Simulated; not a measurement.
ZnAu (CsCl type, Pm-3m), a = b = c = 3.1488 Å, α = β = γ = 90.00°.

Relaxed with r²SCAN.

Problem. Decompose the optical modes at the zone centre into irreducible representations, and say which are infrared and Raman allowed.

Solution. Point group m-3m: Γ_opt = T1u. Infrared: T1u. Raman: none.

Problem. Assign frequencies (DFPT, the unnamed program at the r²SCAN level (PAW)).

Solution. T1u 136 cm⁻¹.

The r²SCAN relaxation kept the symmetry of its start; of distortions, only those at the zone centre were tested. As this level gives no gap, phonon frequencies hold no LO–TO term and depend on the k-mesh and smearing (Fermi–Dirac, 0.1 eV here). Scalar-relativistic: spin–orbit coupling is off unless named, which matters more the heavier the elements.

Potentials: the later of the program's two PAW sets.
